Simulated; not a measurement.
Polymorphs of KNbO3, each relaxed with PBE in a plane-wave PAW code:

A: cubic perovskite (Pm-3m)
a = b = c = 4.0264 Å, α = β = γ = 90.00°

| atom | site | symmetry | x | y | z |
|---|---|---|---|---|---|
| K | 1a | m-3m | 0.0000 | 0.0000 | 0.0000 |
| Nb | 1b | m-3m | 0.5000 | 0.5000 | 0.5000 |
| O | 3c | 4/mm.m | 0.0000 | 0.5000 | 0.5000 |

B: Amm2
a = 3.982 Å, b = 5.794 Å, c = 5.831 Å, α = 90.00°, β = 90.00°, γ = 90.00°

```
atom  site  symmetry       x       y       z
----  ----  --------  ------  ------  ------
K       2b       mm2  0.5000  0.5000  0.9904
Nb      2a       mm2  0.0000  0.0000  0.0062
O       4d       m..  0.0000  0.2441  0.2159
O       2b       mm2  0.5000  0.5000  0.4635
```

Put the candidates in order of energy per atom at 0 K, lowest first, for PBE.

B (+0 meV/atom), A (+14 meV/atom)

Give each one's gap.

A 1.53 eV; B 2.24 eV.

Not the usual ambient phase: A. Standing as an ambient phase not checked: B. All cells were relaxed under the symmetry of their starts (and spin orders); stability against distortions was not tested throughout. Rows with no word on spin ran without spin polarisation. Spin–orbit coupling is left out wherever it is not named.

Energies hold the estimated change up to a 700 eV cutoff; steps of a few meV lie near the error of the meshes.

Potentials: the later of the program's two PAW sets.
